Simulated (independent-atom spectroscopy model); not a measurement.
Model calculation of the refractive index n = 1 − δ + i β from Henke atomic scattering factors, independent atoms; the tables cover 30 eV to 30 keV.

The intended calculation: Pr₂Ti₂S₂O₅, density 5.02 g/cm³, photon energy 12398.4 eV.

Question: This was typed. What does the program do?

```yaml
formula: Pr2Ti2S2O5
density: -5.02   # g/cm3
photon_energy: 12398.4   # eV
```

Answer: It refuses the input: density must be positive. The density has a minus sign. The sound input gives δ = 6.117e-06 and β = 3.324e-07.
